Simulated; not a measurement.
KTlO2:
```
KTlO2
1.0
    1.72453     0.99566     6.10035
   -1.72453     0.99566     6.10035
    0.00000    -1.99131     6.10035
K Tl O
1 1 2
Direct
  0.50000   0.50000   0.50000
  0.00000   0.00000   0.00000
  0.73196   0.73196   0.73196
  0.26804   0.26804   0.26804
```

Relaxed with r²SCAN. Special points in fractions of this cell's reciprocal vectors: Γ (0.000, 0.000, 0.000); T (0.500, 0.500, 0.500); H2 (0.816, 0.184, 0.500); H0 (0.500, -0.184, 0.184); L (0.500, 0.000, 0.000); S0 (0.342, -0.342, 0.000); S2 (0.658, 0.000, 0.342); F (0.500, 0.000, 0.500).

Task: List the band energies nearest the valence-band maximum at these points for plane-wave PAW r²SCAN.

Result: In eV from the valence-band maximum; about four levels below and three above (degenerate sets whole), none deeper than 8.9 eV; points with the same levels are listed once.

```
k                           below           above
--  -----------------------------  --------------
Γ   -0.94 -0.94 -0.67 -0.11 -0.11  1.30 5.90 6.67
T           -1.04 -1.04 0.00 0.00  2.27 5.05 6.51
H2        -2.38 -2.14 -0.39 -0.32  4.57 7.71 8.03
L         -1.96 -1.71 -0.22 -0.02  4.22 5.88 7.36
S0        -2.34 -2.17 -0.44 -0.31  4.57 7.69 8.10
F         -1.83 -1.36 -0.52 -0.16  4.01 6.58 6.89
```

Space group R-3m. The workflow started from a Materials Project entry (that database holds measured and hypothetical structures alike); the Crystallography Open Database copy checked does not list it. Its standing as an ambient phase is unchecked. Symmetry was held in the r²SCAN relaxation; its stability against distortions is not shown here. Scalar-relativistic: spin–orbit coupling is off unless named, which matters more the heavier the elements.

Potentials: the later of the program's two PAW sets.
